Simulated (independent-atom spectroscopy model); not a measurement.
## Electron backscattering and penetration of TaMn₂B₄

Material: TaMn₂B₄, density 8.961 g/cm³ (from a DFT-relaxed cell). Monte Carlo simulation with 6000 electron tracks, free-atom Dirac elastic cross sections and the Joy-Luo stopping power; no straggling, secondaries or channelling.

Beam tilt 0° from the normal.

| beam (keV) | backscatter coefficient | mean exit energy / beam energy | depth holding 99 % of tracks (nm) | median deposition depth (nm) | radius holding 90 % of exits (nm) |
| --- | --- | --- | --- | --- | --- |
| 3 | 0.31 | 0.70 | 58 | 17 | 27 |
| 10 | 0.34 | 0.73 | 360 | 110 | 180 |
| 25 | 0.36 | 0.72 | 1500 | 460 | 830 |

Run: 0.90 s of CPU time on 1 thread of Intel(R) Xeon(R) Processor @ 2.60GHz (shared host), peak memory 0.87 GiB.
